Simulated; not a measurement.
The relaxed structure here is a generated cell of CsPbBr3: the first start was made by a random draw of sites in a space group, and the end was not matched to a known phase here, so it may be hypothetical. Known forms of CsPbBr3 include space group No. 62, 221.

One stationary structure of CsPbBr3. Space group P6mm (No. 183). All values below come from r2SCAN (plane waves to 500 eV, PAW, scalar-relativistic).

```cif
data_Br3CsPb
_chemical_formula_sum 'Br3 Cs1 Pb1'
_space_group_name_H-M_alt 'P 1'
_space_group_IT_number 1
_cell_length_a 6.56579
_cell_length_b 6.56579
_cell_length_c 7.16220
_cell_angle_alpha 90.000
_cell_angle_beta 90.000
_cell_angle_gamma 120.000
loop_
_space_group_symop_operation_xyz
  'x, y, z'
loop_
_atom_site_label
_atom_site_type_symbol
_atom_site_fract_x
_atom_site_fract_y
_atom_site_fract_z
_atom_site_occupancy
Br1 Br 0.50000 0.50000 0.35226 1
Br2 Br 0.00000 0.50000 0.35226 1
Br3 Br 0.50000 0.00000 0.35226 1
Cs1 Cs 0.00000 0.00000 0.86128 1
Pb1 Pb 0.00000 0.00000 0.35907 1
```

For CsPbBr3, the volume per atom is 53.48 Å³ and the band gap comes out as zero (metallic). The density of states at the Fermi level comes out as about 1.4 states/eV/atom (0.05 eV Fermi–Dirac broadening, 8×8×7 k-mesh) and the shortest distances is Br–Br 3.28 Å; Br–Pb 3.28 Å; Cs–Pb 3.57 Å. The k-mesh is 8×8×7.

Band energies at high-symmetry points (eV from the Fermi level; labels of this space group; no spin-orbit coupling), from −5 eV up to 3.1 eV:

| point | energies |
|---|---|
| Γ | -4.27 -4.27 -4.12 -3.05 -1.76 -1.76 -0.97 0.13 0.13 1.16 2.20 |
| M | -3.32 -3.29 -2.61 -2.29 -2.16 -1.92 -1.90 -1.79 0.02 0.81 1.22 |
| K | -3.05 -3.05 -2.43 -2.43 -2.14 -1.99 -1.99 -1.87 -0.48 0.79 2.11 2.11 |
| A | -4.29 -4.29 -4.12 -3.21 -1.78 -1.78 -0.96 -0.06 0.13 0.13 2.96 |
| L | -3.31 -3.31 -2.61 -2.41 -2.16 -1.90 -1.90 -1.79 -0.37 0.03 1.02 2.99 |
| H | -3.05 -3.05 -2.43 -2.43 -2.12 -2.00 -2.00 -1.99 -0.48 -0.36 1.88 1.88 |

The run was not spin-polarised, so a magnetic state was not tried.

The run could not lose the symmetry of its start: the end is stationary, and may be a saddle point rather than a minimum.
